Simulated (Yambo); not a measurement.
Bethe-Salpeter results for SrO2 at -3 % isotropic strain

```xyz
3
Lattice="-1.7031 1.7031 3.2076 1.7031 -1.7031 3.2076 1.7031 1.7031 -3.2076" Properties=species:S:1:pos:R:3 pbc="T T T"
O      0.0000     0.0000     2.4744
O      0.0000     0.0000     3.9408
Sr     0.0000     0.0000     0.0000
```

The PBEsol cell relaxed from Materials Project entry mp-2697 was given an isotropic strain of -3 % on all lattice vectors, and the atoms were relaxed again.

BSE in Yambo on PBEsol (Quantum ESPRESSO, PseudoDojo norm-conserving, 84 Ry, without SOC) bands: 10×10×10 mesh, 2 valence and 2 conduction bands, static screening with 25 bands and a 4 Ry block, scissor 2.27 eV, Tamm-Dancoff; field along x.

```json
[
 {"state": "1", "energy (eV)": "3.66", "states within 2 meV": "2", "relative strength": "1.00", "class": "strong", "main transitions": "several band pairs"},
 {"state": "2", "energy (eV)": "4.42", "states within 2 meV": "2", "relative strength": "< 0.01", "class": "dark", "main transitions": "several band pairs"},
 {"state": "3", "energy (eV)": "4.74", "states within 2 meV": "2", "relative strength": "< 0.01", "class": "dark", "main transitions": "several band pairs"},
 {"state": "4", "energy (eV)": "4.82", "states within 2 meV": "2", "relative strength": "0.04", "class": "weak", "main transitions": "several band pairs"},
 {"state": "5", "energy (eV)": "4.92", "states within 2 meV": "2", "relative strength": "< 0.01", "class": "dark", "main transitions": "several band pairs"},
 {"state": "6", "energy (eV)": "4.94", "states within 2 meV": "2", "relative strength": "< 0.01", "class": "dark", "main transitions": "VB → CB (96 %)"},
 {"state": "7", "energy (eV)": "4.98", "states within 2 meV": "1", "relative strength": "< 0.01", "class": "dark", "main transitions": "VB−1 → CB (99 %)"},
 {"state": "8", "energy (eV)": "4.99", "states within 2 meV": "1", "relative strength": "< 0.01", "class": "dark", "main transitions": "VB−1 → CB (92 %)"},
 {"state": "9", "energy (eV)": "5.02", "states within 2 meV": "2", "relative strength": "0.01", "class": "weak", "main transitions": "VB → CB (84 %)"},
 {"state": "10", "energy (eV)": "5.03", "states within 2 meV": "4", "relative strength": "< 0.01", "class": "dark", "main transitions": "VB → CB (73 %)"}
]
```

These are vertical excitations (zero momentum). The direct quasiparticle gap on this mesh is 4.95 eV; counted from there, state 1 is bound by 1.29 eV. Convergence with the mesh was not shown.

States at or above the direct gap are the continuum as this mesh samples it, not bound excitons.

Spin singlets only. Strengths are relative to the strongest of the lowest states of this run; strong means a line over 3 % of the spectrum's maximum, dark under 0.03 %. Absolute energies carry the error of the G0W0 scissor, whose convergence isn't established; the long-wavelength screening was taken along (1,1,1) although the crystal is anisotropic.
